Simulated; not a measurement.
hypothetical GeS2 (2H-MoS2 type, space group P6_3/mmc)

```xyz
6
Lattice="3.4207 0.0000 0.0000 -1.7104 2.9624 0.0000 0.0000 0.0000 10.5438" Properties=species:S:1:pos:R:3 pbc="T T T"
Ge     0.0000     1.9750     2.6359
Ge     1.7104     0.9875     7.9078
S      0.0000     1.9750     6.3797
S      1.7104     0.9875     1.1078
S      1.7104     0.9875     4.1641
S      0.0000     1.9750     9.4360
```

The slice is a (0001) plane (indices of the conventional cell) through the point (0.333, 0.667, 0.895) (fractional), spanned by u = [110] and v = [1 -1 0] in vectors of this cell: u (3.42 Å) and v (5.92 Å, at 90° to u). It covers one period; positions are fractions (u, v).

All values below come from PBEsol (plane waves to 420 eV, PAW, scalar-relativistic). k mesh 16×16×5. Inside the PAW spheres the values are not all-electron values, and peaks at nuclei hang on which shells count as valence. GeS2 was placed on the 2H-MoS2 prototype; in this space group it isn't among the measured cells at hand, so it is a hypothetical phase, unless it forms under other conditions. GeS2 was relaxed with its symmetry unable to fall. The PAW data are the program's earlier set.

Task: Sketch the valence electron density on this plane as a map.

Result: 
```
|66889999886644332233446688999988|
|99999999776644332233446677999999|
|99999988665533222222335566889999|
|88887766554433222222334455667788|
|66665555443322222222223344555566|
|44443333222222222222222222333344|
|22222222222233333333332222222222|
|00001111223344445544443322111100|
|00001122335566667766665533221100|
|00001133556677888888776655331100|
|00112244668899999999998866442211|
|11223355779999999999999977553322|
|11224466889999886688999988664422|
|22334466889999662266999988664433|
|22334466889999886688999988664433|
|22334466779999999999999977664433|
|22223355668899999999998866553322|
|22223344556677888888776655443322|
|22222233445555666666555544332222|
|22222222223333444444333322222222|
|33333322222222222222222222223333|
|55444433221111000000111122334444|
|77666655332211000000112233556666|
|88887766553311000000113355667788|
|99999988664422110011224466889999|
|99999999775533221122335577999999|
|66889999886644221122446688999988|
|22669999886644332233446688999966|
```
Scale: ten equal steps from -1.33 (start of '0') to 0.06 (end of '9'), in the order '0123456789'. Values: log₁₀ of the valence density in e/Å³. The map has 16 points along u (two characters each, u = 0 at the left) and 28 along v (v = 0 in the bottom row). The scale is logarithmic, as a density can span decades between atoms and voids.
